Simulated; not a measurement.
# CmTe (wurtzite structure)

Method: PBE, scalar-relativistic; collinear spin; PAW, 420 eV, Γ-centred 10×10×4 mesh, 0.05 eV Gaussian smearing; PAW files: the program's generated set soft_2.

```xyz
4
Lattice="4.4324 0.0000 0.0000 -2.2162 3.8386 0.0000 0.0000 0.0000 9.5128" Properties=species:S:1:pos:R:3 pbc="T T T"
Cm    2.2162    1.2795   -0.2542
Cm    0.0000    2.5590    4.5022
Te    2.2162    1.2795    6.2016
Te    0.0000    2.5590    1.4452
```

This is a trial structure: such lanthanide and actinide compounds mostly take the rock-salt structure.

Magnetic state: ferromagnetic, site spin moments Cm 6.89 μB.

The cell is relaxed to zero pressure at this level.

Path: Γ–M–K–Γ–A–L–H–A | L–M | H–K, with Γ = (0.000, 0.000, 0.000), M = (0.500, 0.000, 0.000), K = (0.333, 0.333, 0.000), A = (0.000, 0.000, 0.500), L = (0.500, 0.000, 0.500), H = (0.333, 0.333, 0.500) in reciprocal vectors of the calculation's cell.

Is it a metal or an insulator, and if it has a gap, where are the band edges on this path?

A metal: bands cross the Fermi level.

Bands as a text map, energy in eV from the Fermi level (dashes), each leg drawn with the same width, + spin up, o spin down, # both:
```
  5.57 |oo### o#####   o+###oooo     +  ++++++++####++  + +++   ####++++   
  5.14 |o+++#+#ooo  ++++### +o###++++   o     ooooooooo  +  +###oooooo ++++
  4.71 |+++#+#    o###oo ++#+++++oo   oooooooooo ++ oooo  ooooo    +++#oooo
  4.29 |####+o######ooo########o   oooo    ooo  +  +#o oooooooooo##  oooooo
  3.86 |oo oooo###oooo ##oo+oo +##oo   +##oooo###### +#   ooo########+     
  3.43 |###oo#  oo#####oo  o####oo#+  ##+#++++##oooo#++#+ ++##oooo ooo#####
  3.00 |o###oo####+##########ooo##o###  #++++        #+ ##+++++####  ++o###
  2.57 |+ o########++  +++#o ++++###oo##  +++++++++++ o#oo++++#####++      
  2.14 |###++#####+###+##oo#####o##+++oo +oooo#+++ ++ooo#+ooo###### +++++++
  1.71 |++#+#++   o######+##++++#ooo    #o     ooo#oo+             #ooo####
  1.29 |oo###++++###oooooo##oooo +######o      ooooo  ####   ++++++oooooooo
  0.86 |##+ o####oo ++ +##++######+   +++######     o#++  #########        
  0.43 |#o###oooo########o##o#######ooooooooooo######oooooooooooooo########
  0.00 |o####oooooo##########ooooo######oooooooo####oo####ooooooooo########
 -0.43 |o# +++++++++   ++++ #ooo##o     ++++++++    ++    +++++++++        
 -0.86 |+                    +++                                           
 -1.29 |                                                                   
 -1.71 |                                                                   
 -2.14 |#########+       +##############++            +### ++######        
 -2.57 |o########o##oooo#####ooo     o# oo############o#o #############oooo
 -3.00 |  #o##########+#####           #########    ###   #########    ++++
 -3.43 |####+#+++++##############+++++++++++++++####+++++++++++++++########
 -3.86 |++++###++#########+++++++###++####++++###########++++++++++########
 -4.29 |++#########+++++++##+++++##ooo  + oooo+++++++++  ooooo#####++++++++
 -4.71 |oo  ++++++++    +++ ooooo  +++++ +++++         ++++++++++++        
 -5.14 |++++               ++++++++                                        
 -5.57 |                                                                   
 -6.00 |                                                                   
        Γ      M      K      Γ      A      L      H      AL       MH      K
```

Without a U the 5f levels of Cm lie too near the Fermi level, so their share of the states there, and what hangs on it, is overstated. No spin–orbit coupling, a notable omission for heavy elements. The run wasn't fully tested for a lower electronic state. Site moments are of spin, integrated over atomic spheres.

Timing: the run behind this (4 atoms in its input, 2 SCF iterations) needed 3.4 min of wall time on 2 threads (processor not recorded). The program was a development build.
